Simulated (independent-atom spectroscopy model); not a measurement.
SmAg: microprobe k-ratios

Material: SmAg, density 8.654 g/cm³ (from a cell in the Crystallography Open Database). Simulated microprobe data: single-scattering Monte Carlo (8000 tracks, Dirac elastic cross sections, Joy-Luo stopping), k-ratios against notional pure-element standards, absorption on the way out, no fluorescence or Coster-Kronig feeding. H to Be give no line.

Beam 25 keV at normal incidence, take-off angle 40°.

| line | mass share (%) | k-ratio | k / mass fraction | escaping fraction | mean depth (nm) |
| --- | --- | --- | --- | --- | --- |
| Sm Lα | 58.2 | 0.530 | 0.91 | 0.82 | 410 |
| Ag Lα | 41.8 | 0.353 | 0.84 | 0.61 | 460 |

Run: 1.1 s of CPU time on 1 thread of Intel(R) Xeon(R) Processor @ 2.60GHz (shared host), peak memory 0.87 GiB. The time includes the standards where they had not yet been cached.
